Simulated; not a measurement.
CdTe (wurtzite, P6_3mc) under volume change, plane-wave PAW HSE06, shape and atoms relaxed at each volume.

| V (Å³/atom) | E − E(relaxed) (meV/atom) | P (GPa) | gap on the k-mesh (eV) |
|---|---|---|---|
| 32.211 | … | … | … |
| 33.273 | 17.6 | 2.80 | 1.76 |
| 34.335 | … | … | … |
| 35.397 | 0.0 | 0.00 | 1.54 |
| 36.458 | 3.7 | -1.09 | 1.44 |
| 37.520 | 14.1 | -2.01 | 1.34 |
| 38.582 | 30.0 | -2.79 | 1.24 |

**Question.** What belongs in the gaps?

**Answer.** 
- 34.335, E − E(relaxed) (meV/atom): 4.1
- 34.335, P (GPa): 1.28
- 34.335, gap on the k-mesh (eV): 1.65
- 32.211, E − E(relaxed) (meV/atom): 41.9
- 32.211, P (GPa): 4.60
- 32.211, gap on the k-mesh (eV): 1.87

**Question.** What does a third-order Birch–Murnaghan fit give for V₀, B₀ and B′?

**Answer.** V₀ = 35.39 Å³/atom, B₀ = 39.3 GPa, B′ = 4.6.

**Question.** How does the gap respond to pressure near equilibrium?

**Answer.** dE_g/d ln V ≈ -3.5 eV, so dE_g/dP = −(dE_g/d ln V)/B₀ ≈ 89 meV/GPa (for the gap sampled on this mesh).

The first step of the workflow began from a Materials Project structure, measured or hypothetical; the Crystallography Open Database copy checked does not list it. It is not the phase usual at ambient conditions (space group No. 216). The HSE06 relaxation kept the symmetry of its start; whether a distortion lowers the energy is not shown. Scalar-relativistic: spin–orbit coupling is off unless named, which matters more the heavier the elements.

Potentials: the earlier of the program's two PAW sets. The files were generated under PBE; for other functionals the program regenerates the frozen cores, and for LDA and PBEsol the local potential too.
